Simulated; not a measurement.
## HfMg3 under strains and displacements

Level of theory: DFT PBE, scalar-relativistic, plane waves, PAW.

Plane waves to 420 eV, a k mesh through Γ of 10×10×10 on the computed 4-atom cell and Gaussian smearing (0.10 eV); no spin polarisation.

Reference cell:

```
Mg Hf
1.0
     4.43338    0.00000    0.00000
     0.00000    4.43338    0.00000
     0.00000    0.00000    4.43338
Mg Hf
3 1
Direct
  0.50000 0.50000 0.00000
  0.50000 0.00000 0.50000
  0.00000 0.50000 0.50000
  0.00000 0.00000 0.00000
```

Each variant moves atoms of this cell by the vectors given, if any (Å), and then applies a symmetric strain (tensor components, Cartesian axes). The reference cell isn't relaxed at this level. Energies are per atom at zero smearing, counted from the lowest variant. Pressure is positive in compression.

1. strain (xx yy zz yz xz xy, %) 2.39 2.39 2.39 0.00 0.00 0.00
2. strain (xx yy zz yz xz xy, %) 2.55 2.55 2.55 0.00 0.00 0.00
3. strain (xx yy zz yz xz xy, %) 0.91 0.91 0.91 0.00 0.00 0.00

| variant | ΔE (meV/atom) | P (GPa) | largest force (eV/Å) | gap on mesh (eV) | space group |
| --- | --- | --- | --- | --- | --- |
| 1 | 15.1 | -3.37 | 0.00 | 0 | Pm-3m |
| 2 | ? | ? | ? | ? | ? |
| 3 | 0.0 | -1.35 | 0.00 | 0 | Pm-3m |

**Question.** Give the withheld rows.

**Answer.**
| variant | ΔE (meV/atom) | P (GPa) | largest force (eV/Å) | gap on mesh (eV) | space group |
| --- | --- | --- | --- | --- | --- |
| 2 | 17.5 | -3.57 | 0.00 | 0 | Pm-3m |

Spin-orbit coupling is left out, which matters for the bands of heavy elements.

Run times: 3 timed runs behind this (PBE single point; inputs of 4 atoms) took 17 to 21 s of wall time each, on one thread (processor not recorded). Launch command: `dft run input.yaml --threads 1 --pin off --max-ram 1331MiB --backend cpu --events-out ev --progress --plain --runs-dir out`. The program was a development build.
